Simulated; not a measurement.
GaNi3C:
```xyz
5
Lattice="3.7465 0.0000 0.0000 0.0000 3.7465 0.0000 0.0000 0.0000 3.7465" Properties=species:S:1:pos:R:3 pbc="T T T"
Ga     0.0000     0.0000     0.0000
C      1.8732     1.8732     1.8732
Ni     0.0000     1.8732     1.8732
Ni     1.8732     1.8732     0.0000
Ni     1.8732     0.0000     1.8732
```

Relaxed with r²SCAN. Special points in fractions of this cell's reciprocal vectors: Γ (0.000, 0.000, 0.000); X (0.000, 0.500, 0.000); M (0.500, 0.500, 0.000); R (0.500, 0.500, 0.500).

List the band energies nearest the Fermi level at these points for r²SCAN in a plane-wave PAW code.

In eV from the Fermi level; about four levels below and three above (degenerate sets whole), none deeper than 8.9 eV; points with the same levels are listed once.

```csv
k,below,above
Γ,-1.00 -1.00 -1.00 -0.77,1.98 3.16 3.16 3.16
X,-1.81 -1.81 -1.34 -1.00,0.00 0.00 2.04
M,-1.33 -1.03 -0.47 -0.47,1.22 4.92 4.92
R,-1.36 -1.36 -0.97 -0.97 -0.97,0.95 1.25 1.25 1.25
```

Space group Pm-3m (anti-perovskite). A made-up cell: these elements were put on the sites of a structure type; the Crystallography Open Database copy checked does not list it. Its standing as an ambient phase is unchecked. The r²SCAN relaxation kept the symmetry of its start; its stability against distortions is not shown here. The workflow began spin-polarised and lost its moments. Scalar-relativistic: spin–orbit coupling is off unless named, which matters more the heavier the elements.

Potentials: the earlier of the program's two PAW sets. The files were generated under PBE; for other functionals the program regenerates the frozen cores, and for LDA and PBEsol the local potential too.
